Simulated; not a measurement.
The relaxed structure here is a generated cell of WS2: the first start was made by placing the elements on the sites of a structure type, and the end was not matched to a known phase here, so it may be hypothetical. Known forms of WS2 include space group No. 194.

A relaxed structure of WS₂. These are r2SCAN (plane waves to 500 eV, PAW, scalar-relativistic) values and carry that method's errors.

```xyz
12
Lattice="5.9602 0.0000 0.0000 0.0000 5.9602 0.0000 0.0000 0.0000 5.9602" Properties=species:S:1:pos:R:3 pbc="T T T"
W      0.0000     0.0000     0.0000
W      2.9801     2.9801     0.0000
W      0.0000     2.9801     2.9801
W      2.9801     0.0000     2.9801
S      2.1421     2.1421     2.1421
S      5.1222     0.8381     3.8182
S      3.8182     5.1222     0.8381
S      0.8381     3.8182     5.1222
S      3.8182     3.8182     3.8182
S      0.8381     5.1222     2.1421
S      2.1421     0.8381     5.1222
S      5.1222     2.1421     0.8381
```

Q: Determine the symmetry and give the standard cell with its independent sites.

A: Space group Pa-3 (No. 205); a = b = c = 5.9602 Å, α = β = γ = 90.00°

```json
[
 {"atom": "W", "site": "4a", "symmetry": ".-3.", "x": "0.0000", "y": "0.0000", "z": "0.0000"},
 {"atom": "S", "site": "8c", "symmetry": ".3.", "x": "0.3594", "y": "0.3594", "z": "0.3594"}
]
```

This is the AFLOW prototype AB2_cP12_205_a_c (C2, as in FeS2).

Q: Give the shortest distances between elements (the closest pairs, up to four, under 3.6 Å).

A: S–W 2.45 Å; S–S 2.90 Å.

```json
{
  "volume_per_atom": "17.64 Å³",
  "density": "7.78 g/cm³",
  "band_gap": "no gap (metallic)",
  "Density of states at the Fermi level": "about 0.31 states/eV/atom (0.05 eV Fermi–Dirac broadening, 7×7×7 k-mesh)",
  "magnetic_moment": "net 0.62 μB/atom, ferromagnetic"
}
```

Spin state reached: ferromagnetic (net 0.62 μB/atom); other spin orders were not run from this start.

The run could not lose the symmetry of its start, so the end can be a saddle point.
